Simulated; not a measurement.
A starting guess for Y:

```xyz
2
Lattice="3.6500 0.0000 0.0000 -1.8250 3.1610 0.0000 0.0000 0.0000 5.7341" Properties=species:S:1:pos:R:3 pbc="T T T"
Y      0.0000     2.1073     4.3006
Y      1.8250     1.0537     1.4335
```

What pressure does the unnamed program at the PBE level (PAW) find here?

-0.3 GPa.

Cell and atoms are relaxed under the start's symmetry. What changes?

The volume shrinks by 0.8 % and the energy changes by -1 meV/atom; space group P6_3/mmc. Structure at the end of this first relaxation, on a coarse k-mesh:
```xyz
2
Lattice="3.6596 0.0000 0.0000 -1.8298 3.1693 0.0000 0.0000 0.0000 5.6605" Properties=species:S:1:pos:R:3 pbc="T T T"
Y      0.0000     2.1129     4.2454
Y      1.8298     1.0564     1.4151
```

The cell was relaxed with PBE under the symmetry of its start. The run is not spin-polarised.

Potentials: the earlier of the program's two PAW sets.
